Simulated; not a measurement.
Profile along the Al–Al line in Al (space group P6_3/mmc)

Al (space group P6_3/mmc)

```xyz
4
Lattice="2.8294 0.0000 0.0000 -1.4147 2.4503 0.0000 0.0000 0.0000 9.3691" Properties=species:S:1:pos:R:3 pbc="T T T"
Al     0.0000     0.0000     0.0000
Al     0.0000     0.0000     4.6845
Al     0.0000     1.6335     2.3423
Al     1.4147     0.8168     7.0268
```

Fields along a shortest Al–Al line of a (0001) plane (2.83 Å), from Al to Al, interpolated on the slice's grid (step about 0.2 Å). Level of theory: PBEsol (plane waves to 420 eV, PAW, scalar-relativistic). k mesh 19×19×5. Near the nuclei the fields are pseudised (PAW); where an atom keeps semicore shells as valence, they peak there. Al was relaxed with its symmetry unable to fall. This structure of Al comes from the Materials Project and wasn't matched to a measured cell, so whether it has been observed is unchecked; the measured ambient cells at hand have space group No. 225.

```csv
distance from Al (Å),valence electron density (e/Å³),electron localisation function
0.00,0.06,x
0.14,0.07,x
0.28,0.07,x
0.42,0.09,x
0.57,0.12,0.08
0.71,0.17,0.30
0.85,0.21,0.52
0.99,0.22,0.62
1.13,0.22,0.63
1.27,0.21,0.62
1.42,0.21,0.62
1.56,0.21,0.62
1.70,0.22,0.63
1.84,0.22,0.62
1.98,0.21,0.52
2.12,0.17,0.30
2.26,0.12,0.08
2.41,0.09,x
2.55,0.07,x
2.69,0.07,x
2.83,0.06,x
```

x: too close to a nucleus for the ELF to mean much.

Density on the Al–Al line (2.83 Å) at its midpoint: 0.21 e/Å³. ELF at that point: 0.62. ELF maximum in the middle third of the Al–Al line: 0.63, 1.2 Å from Al.
